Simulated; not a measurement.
# PaSi (CsCl-type structure)

Computed with an electronic-structure code (plane waves, PAW, 420 eV cutoff): PBE+U (U_eff = 3 eV on Pa 5f), scalar-relativistic, collinear spin, Γ-centred 6×6×6 mesh, 0.05 eV Gaussian smearing. The datasets are the program's generated set soft_2.

```
Pa Si
1.0
     3.54460    0.00000    0.00000
     0.00000    3.54460    0.00000
     0.00000    0.00000    3.54460
Pa Si
1 1
Direct
  0.00000 0.00000 0.00000
  0.50000 0.50000 0.50000
```

The structure was built from a prototype; whether the compound forms in it isn't claimed.

Starting moments (μB, in the order of the atoms): -0.79, 0.0.

The open shells were started in several ways at this geometry.

Which starts reach the lowest state found, and how high do the others end?
- carried from the relaxation
- from atoms, symmetry kept, no search for lower states
- from atoms, default search
- typed occupation matrices (real harmonics drawn at random), symmetry off
- from atoms, wider search

```tsv
start	above the lowest (meV/atom)	gap on the mesh (eV)	P (GPa)	largest spin moment (μB)	natural occupations	electrons by representation
carried from the relaxation	0.0	metal	0.3	0.83	Pa1 up: 0.03 0.03 0.03 0.04 0.04 0.04 0.10; Pa1 down: 0.04 0.04 0.04 0.05 0.05 0.05 0.81	0.8 in A2u
from atoms, symmetry kept, no search for lower states	41.1	metal	-3.8	0.23	Pa1 up: 0.04 0.04 0.04 0.04 0.04 0.04 0.35; Pa1 down: 0.05 0.05 0.05 0.08 0.08 0.08 0.33	0.3 in A2u
from atoms, default search	41.1	metal	-3.8	0.23	Pa1 up: 0.04 0.04 0.04 0.04 0.04 0.04 0.35; Pa1 down: 0.05 0.05 0.05 0.08 0.08 0.08 0.33	0.3 in A2u
typed occupation matrices (real harmonics drawn at random), symmetry off	4.3	metal	2.2	1.05	Pa1 up: 0.02 0.03 0.03 0.03 0.04 0.04 0.08; Pa1 down: 0.03 0.03 0.04 0.05 0.05 0.18 0.85	0.9 in T1u
from atoms, wider search	41.1	metal	-3.8	0.23	Pa1 up: 0.04 0.04 0.04 0.04 0.04 0.04 0.35; Pa1 down: 0.05 0.05 0.05 0.08 0.08 0.08 0.33	0.3 in A2u
```

1 of 5 starts end within 2 meV/atom of the lowest state.

Representations are the program's labels for the first open shell's part-filled spin channel, by the site's point group or the nearest higher one; shares under 0.25 are left out.

«typed occupation matrices (real harmonics drawn at random), symmetry off» didn't keep its typed occupations

Of the lowest state: With a Hubbard U or exact exchange the result depends on the state in which the open shell ends, and a lower one can't be excluded. Spin–orbit coupling, which matters for such heavy elements, is left out. Site moments are of spin, integrated over atomic spheres. A U this large suits insulating oxides and halides; in metallic or weakly ionic compounds it tends to overlocalise the f shell and to swell the cell, often by several per cent. Moments, order and f weight that it makes in a metal aren't predictions. The k-mesh is coarse, so small energy differences aren't converged.

Run times: 6 of the runs behind this (inputs of 2 to 4 atoms) took 10 s to 1.9 min of wall time each (median 21 s), on 2 threads (processor not recorded). The program was a development build.
